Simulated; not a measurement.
Given:

Li₂S:
```cif
data_Li2S
_chemical_formula_sum 'Li2 S1'
_space_group_name_H-M_alt 'P 1'
_space_group_IT_number 1
_cell_length_a 4.03449
_cell_length_b 4.03449
_cell_length_c 4.03449
_cell_angle_alpha 60.000
_cell_angle_beta 60.000
_cell_angle_gamma 60.000
loop_
_space_group_symop_operation_xyz
  'x, y, z'
loop_
_atom_site_label
_atom_site_type_symbol
_atom_site_fract_x
_atom_site_fract_y
_atom_site_fract_z
_atom_site_occupancy
Li1 Li 0.25000 0.25000 0.25000 1
Li2 Li 0.75000 0.75000 0.75000 1
S1 S 0.00000 0.00000 0.00000 1
```

This is the PBE-relaxed structure.

### Question
All from PBE (plane waves, PAW), unless another level is named. Estimate the hole effective mass, band 1 of 3 at the edge.

### Answer
0.97 along [100], 7.2 along [110], 2.3 along [111] (mₑ).

### Question
What about the band gap?

### Answer
3.39 eV (indirect).

### Question
Next, the weight of the valence-edge state by species (Voronoi cells)?

### Answer
S 82 %, Li 18 %.

Space group Fm-3m (anti-fluorite). The PBE relaxation kept the symmetry of its start.

Potentials: the later of the program's two PAW sets.
